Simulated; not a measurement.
TiAs4Si2:
```xyz
7
Lattice="3.6729 0.0000 0.0000 -1.8364 3.1808 0.0000 0.0000 0.0000 46.0000" Properties=species:S:1:pos:R:3 pbc="T T F"
As     0.0000     2.1205    18.1863
Si     1.8364     1.0603    19.2439
As     1.8364     1.0603    21.5516
Ti     0.0000     0.0000    23.0000
As     0.0000     2.1205    24.4484
Si     0.0000     2.1205    26.7561
As     1.8364     1.0603    27.8137
```
Free-standing layer in the xy plane with vacuum along z and no interaction between images.

In-plane strain on the r²SCAN+D4-relaxed layer, atoms relaxed; r²SCAN+D4 (plane waves, PAW). Strained cells keep their symmetry and size, so buckling under compression is not allowed; words on stability below refer to the unstrained layer.

```json
[
 {"strain x / y (%)": "-4 / -4", "ΔE (meV/atom)": "38.0", "tension xx (N/m)": "-9.66", "tension yy (N/m)": "-9.66", "thickness (Å)": "9.85", "work function (eV)": "4.57"},
 {"strain x / y (%)": "-2 / -2", "ΔE (meV/atom)": "[?]", "tension xx (N/m)": "[?]", "tension yy (N/m)": "[?]", "thickness (Å)": "[?]", "work function (eV)": "[?]"},
 {"strain x / y (%)": "-1 / 0", "ΔE (meV/atom)": "0.9", "tension xx (N/m)": "-1.76", "tension yy (N/m)": "-0.43", "thickness (Å)": "9.65", "work function (eV)": "4.74"},
 {"strain x / y (%)": "0 / 0", "ΔE (meV/atom)": "0.0", "tension xx (N/m)": "0.01", "tension yy (N/m)": "0.01", "thickness (Å)": "9.63", "work function (eV)": "4.76"},
 {"strain x / y (%)": "1 / 0", "ΔE (meV/atom)": "0.9", "tension xx (N/m)": "1.69", "tension yy (N/m)": "0.43", "thickness (Å)": "9.60", "work function (eV)": "4.78"},
 {"strain x / y (%)": "2 / 2", "ΔE (meV/atom)": "[?]", "tension xx (N/m)": "[?]", "tension yy (N/m)": "[?]", "thickness (Å)": "[?]", "work function (eV)": "[?]"},
 {"strain x / y (%)": "4 / 4", "ΔE (meV/atom)": "32.9", "tension xx (N/m)": "7.27", "tension yy (N/m)": "7.27", "thickness (Å)": "9.43", "work function (eV)": "4.91"}
]
```

Problem. Fill in the missing entries.

Solution. 
- 2 / 2, ΔE (meV/atom): 8.6
- 2 / 2, tension xx (N/m): 3.96
- 2 / 2, tension yy (N/m): 3.96
- 2 / 2, thickness (Å): 9.53
- 2 / 2, work function (eV): 4.83
- -2 / -2, ΔE (meV/atom): 9.3
- -2 / -2, tension xx (N/m): -4.61
- -2 / -2, tension yy (N/m): -4.61
- -2 / -2, thickness (Å): 9.73
- -2 / -2, work function (eV): 4.68

Space group P-3m1 (MA2Z4 (octahedral core, outer Z over the far inner Z)-type). The layer was typed in or built on a layer type; whether it exists free-standing was not checked. Symmetry was held in the r²SCAN+D4 relaxation; its stability against distortions is not shown here. The run is not spin-polarised.

Potentials: the later of the program's two PAW sets.
